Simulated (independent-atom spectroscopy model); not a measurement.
**X-ray fluorescence of Cr₂CoO₄**

Material: Cr₂CoO₄, density 5.207 g/cm³ (from a cell in the Crystallography Open Database). Calculated with the Sherman equation for a thick sample under monochromatic light: primary fluorescence only, ideal detector. Only a fixed set of main lines is modelled (Kα, Kβ; from Sc Lℓ, Lη, Lα, Lβ1-4,6,15, Lγ1-3; from Gd Mα and Mβ, which are rough), and Siegbahn partners within 80 eV are merged at their weighted mean. Lines under 1 keV or 0.3 % are left out.

Conditions: 30 keV photons, incidence 45°, take-off 45° from the surface.

```tsv
energy (keV)	assignment	relative intensity	depth (μm)
5.412	Cr Kα1,2	100.0	15
5.947	Cr Kβ1,3	16.4	20
6.925	Co Kα1,2	43.7	6.3
7.649	Co Kβ1,3	8.1	8.7
```

The depth is the 1/e sampling depth of each line in this geometry.

Task: How do the shares of the listed intensity compare with the atomic fractions?

Result: Cr: 69.2 % of the intensity, 28.6 % of the atoms; Co: 30.8 % of the intensity, 14.3 % of the atoms. Excitation, fluorescence yield and absorption in the matrix differ from line to line. No peak is listed for O (not excited, outside the range or under the cut).
